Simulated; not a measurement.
CdTe (wurtzite), relaxed with HSE06 (plane waves, PAW): a = b = 4.640 Å, c = 7.595 Å, α = β = 90.00°, γ = 120.00°.

```
Quantity              Value
--------------------  -----
gap (eV)               1.54
B₀ by P(V) fit (GPa)   39.3
```

### Question
The same phase is relaxed and computed with r²SCAN in the same code. What are the cell and these values now?

### Answer
a = b = 4.6326 Å, c = 7.5964 Å, α = β = 90.00°, γ = 120.00°.

- gap (eV): 1.21
- B₀ by P(V) fit (GPa): 40.0

Not the usual ambient phase: CdTe, wurtzite. All cells were relaxed under the symmetry of their starts (and spin orders); stability against distortions was not tested throughout. Spin–orbit coupling is left out wherever it is not named.

Potentials: the earlier of the program's two PAW sets. The files were generated under PBE; for other functionals the program regenerates the frozen cores, and for LDA and PBEsol the local potential too.

The program is a plane-wave DFT code.
